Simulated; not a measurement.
A starting guess for AlSn4Se8:

```xyz
13
Lattice="7.7000 0.0000 0.0000 -3.8500 6.6684 0.0000 0.0000 0.0000 5.3756" Properties=species:S:1:pos:R:3 pbc="T T T"
Se     1.9250     1.1114     3.9328
Se     0.0000     4.4456     3.9328
Se     5.7750     1.1114     3.9328
Se     3.8500     4.4456     3.9328
Sn     0.0000     0.0000     0.0000
Sn    -1.9250     3.3342     0.0000
Sn     3.8500     0.0000     0.0000
Sn     1.9250     3.3342     0.0000
Se     0.0000     2.2228     1.4428
Se    -1.9250     5.5570     1.4428
Se     3.8500     2.2228     1.4428
Se     1.9250     5.5570     1.4428
Al     0.0000     0.0000     2.6878
```

Q: What pressure and largest force component does the unnamed program at the r²SCAN+D4 level (PAW) find here?

A: 16.4 GPa and 1.60 eV/Å.

Q: Cell and atoms are relaxed under the start's symmetry. What changes?

A: The volume grows by 19.4 % and the energy changes by -271 meV/atom; space group P-3m1. Structure at the end of this first relaxation, on a coarse k-mesh:
```xyz
13
Lattice="7.7389 0.0000 0.0000 -3.8695 6.7021 0.0000 0.0000 0.0000 6.3518" Properties=species:S:1:pos:R:3 pbc="T T T"
Se     1.8954     1.0943     4.6351
Se     0.0000     4.4681     4.7799
Se     5.8435     1.0943     4.6351
Se     3.8695     4.5134     4.6351
Sn     0.0000     0.0000     0.0000
Sn    -1.9347     3.3510     0.0000
Sn     3.8695     0.0000     0.0000
Sn     1.9347     3.3510     0.0000
Se     0.0000     2.1887     1.7166
Se    -1.9740     5.6078     1.7166
Se     3.8695     2.2340     1.5719
Se     1.9740     5.6078     1.7166
Al     0.0000     0.0000     3.1759
```

A made-up cell: 1T-SnSe2 intercalated with Al, one Al for four SnSe2 cells; neither database checked (COD, Materials Project) lists it. Whether it is the stable phase at ambient conditions was not checked. Symmetry was held in the r²SCAN+D4 relaxation; its stability against distortions is not shown here. Spin–orbit coupling is left out wherever it is not named.

Potentials: the later of the program's two PAW sets.
